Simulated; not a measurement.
## LaTl: stiffness from a series of strains

```xyz
2
Lattice="3.9360 0.0000 0.0000 0.0000 3.9360 0.0000 0.0000 0.0000 3.9360" Properties=species:S:1:pos:R:3 pbc="T T T"
La    0.0000    0.0000    0.0000
Tl    1.9680    1.9680    1.9680
```

Atom numbers follow the list: La1, Tl2.

The cell is COD entry 1523872, as deposited and not checked against the literature; nothing was relaxed.

No spin–orbit coupling, which matters for the heavy atoms here.

The calculation used an electronic-structure code, DFT, PBEsol, all-electron LAPW, scalar-relativistic.

Numerical set-up: a Γ-centred 10×10×10 k mesh, Fermi–Dirac smearing of 0.05 eV, basis error target 0.25 meV/atom, no spin polarisation.

The strain is applied along the Cartesian axes of the cell as listed (the other components stay zero). Fractional coordinates are held (clamped ions).

σ is the change of stress from the unstrained cell, whose pressure is -0.64 GPa (positive in compression); in σ tension is positive, so slopes are stress–strain coefficients at that pressure. In a metal the k mesh adds noise.

Only quantities that a quadratic follows smoothly over the whole series are listed; rougher ones are left out.

```csv
εzz,σzz (GPa),σxx (GPa)
-0.0200,-1.31,-0.97
0.0000,0.00,0.00
0.0100,0.61,0.45
0.0200,1.18,0.88
```

Q: Fit the series and read off the stiffness at zero strain.

A: Least-squares fits y = p0 + p1 x + p2 x² to the rows give σzz (GPa): p1 = 62.3, p2 = -170; σxx (GPa): p1 = 46.2, p2 = -110. So C11 = 62 GPa and C12 = 46 GPa, which gives B = (C11 + 2 C12)/3 = 51 GPa.

Q: One run, at εzz = -0.0100, is withheld. Predict its row.

A: The fits give -0.64, -0.47; the run gave -0.64, -0.47.

Timing: 5 timed runs behind this (inputs of 2 atoms) took 27 to 31 s of wall time each (median 27 s), on one thread of Intel Xeon 6975P-C (Granite Rapids). Launch command: `dft run input.yaml --threads 1 --pin off --max-ram 3072MiB --backend cpu --events-out ev --progress --plain --runs-dir out`. The hosts were shared, so the times are rough. The program was a development build.
